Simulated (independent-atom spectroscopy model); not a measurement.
**Ion backscattering of Ta₄Fe₂N**

Material: Ta₄Fe₂N, density 14.381 g/cm³ (from a DFT-relaxed cell). Simulated ion backscattering from a thin film (Rutherford cross sections with L'Ecuyer screening, mean atomic weights, no energy loss or resonances); ideal resolution, and atoms about as light as the ion give no peak.

Conditions: 2 MeV ⁴He ions, scattering angle 165°.

| energy (keV) | assignment | relative intensity | kinematic factor | cross section (b/sr) |
| --- | --- | --- | --- | --- |
| 629 | N | 0.20 | 0.3147 | 0.0557 |
| 1508 | Fe | 6.4 | 0.7540 | 0.894 |
| 1833 | Ta | 100.0 | 0.9167 | 7.03 |

Question: How do the shares of the listed intensity compare with the atomic fractions?

Answer: Ta: 93.8 % of the intensity, 57.1 % of the atoms; Fe: 6.0 % of the intensity, 28.6 % of the atoms; N: 0.2 % of the intensity, 14.3 % of the atoms. The Rutherford cross section grows roughly as Z².
